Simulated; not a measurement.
hypothetical Al (diamond), conventional cell a = 5.995 Å, b = 5.995 Å, c = 5.995 Å, α = 90.00°, β = 90.00°, γ = 90.00°. The calculation uses the primitive cell of 2 atoms, to which meshes and values per cell refer.

Equation-of-state scan: isotropic scaling of the cell above, V₀ being its volume. Symmetry pins the atoms to their sites.

Calculation: PBEsol (plane waves to 420 eV, PAW, scalar-relativistic). k mesh 13×13×13 (Γ-centred), Fermi-Dirac smearing 0.05 eV. Energies are smeared free energies. Al was placed on the diamond prototype; in this space group it isn't among the measured cells at hand, so it is a hypothetical phase, unless it forms under other conditions; the measured ambient cells at hand have space group No. 225. Al was relaxed with its symmetry unable to fall. ΔE is measured from the relaxed starting cell. The last digit holds for this mesh only.

```
V (Å³/atom)  ΔE (meV/atom)
-----------  -------------
22.626               114.5
23.488                69.0
24.350                36.6
25.212                15.4
26.074                 3.6
26.936                 0.0
27.798                 3.3
28.660                12.3
29.521                26.3
30.383                44.5
31.245                66.1
```

Question: What is the fitted pressure derivative B₀′?

Answer: 4.1.

Question: What bulk modulus B₀ follows from a third-order Birch-Murnaghan fit?

Answer: 39.6 GPa.

(Under strain, the slope of the energy per volume gives the stress and its curvature an elastic modulus.)
